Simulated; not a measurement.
# Two-dimensional Ta2NO2, first-principles data

Ta2NO2:
```
CELL_PARAMETERS angstrom
      2.96624     0.00000     0.00000
     -1.48312     2.56884     0.00000
      0.00000     0.00000    36.00000
ATOMIC_POSITIONS crystal
  O  0.00000 0.00000 0.42959
  Ta 0.66667 0.33333 0.46125
  N  0.00000 0.00000 0.50000
  Ta 0.33333 0.66667 0.53875
  O  0.00000 0.00000 0.57041
```
Free-standing layer in the xy plane with vacuum along z and no interaction between images.

Method: r²SCAN+D4 in a plane-wave PAW code. Lattice and atoms are relaxed at this level; other levels are named.

Structure:

```json
{
  "In-plane lattice": "a = 2.966 Å",
  "distance_between_the_outermost_nuclei": "5.07 Å"
}
```

Electronic structure:

```json
{
  "electronic_character": "metallic",
  "work_function": "6.27 eV",
  "Gap with spin–orbit coupling": "none"
}
```

Charges:

```json
{
 "bader_charges": "O -1.17, Ta +2.065, N -1.78 e"
}
```

Space group P-3m1 (M2XT2 MXene (hcp sites)-type). The layer was typed in or built on a layer type; whether it exists free-standing was not checked. The cell was relaxed with r²SCAN+D4 under the symmetry of its start; whether a distortion lowers the energy is not shown. The workflow began spin-polarised and lost its moments. Spin–orbit coupling is left out wherever it is not named.

Potentials: the later of the program's two PAW sets.
